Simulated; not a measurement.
AlN (rock salt, Fm-3m) under volume change, LDA in a plane-wave PAW code, scaled uniformly.

```tsv
V (Å³/atom)	E − E(relaxed) (meV/atom)	P (GPa)	gap on the k-mesh (eV)
7.340	[?]	[?]	[?]
7.582	27.8	19.36	5.03
7.824	6.7	8.96	5.01
8.066	0.0	0.00	4.71
8.308	[?]	[?]	[?]
8.550	22.8	-14.38	4.15
8.792	49.0	-20.11	3.89
```

Question: Complete the blanks.

Answer: 
- 7.340, E − E(relaxed) (meV/atom): 65.9
- 7.340, P (GPa): 31.43
- 7.340, gap on the k-mesh (eV): 4.96
- 8.308, E − E(relaxed) (meV/atom): 6.0
- 8.308, P (GPa): -7.72
- 8.308, gap on the k-mesh (eV): 4.42

Question: What does a third-order Birch–Murnaghan fit give for V₀, B₀ and B′?

Answer: V₀ = 8.07 Å³/atom, B₀ = 277 GPa, B′ = 3.9.

This is a known high-pressure phase of the composition, relaxed here at zero pressure and then strained, all without temperature. Symmetry was held in the LDA relaxation; phonons on a q-mesh show no instability.

Potentials: the later of the program's two PAW sets.
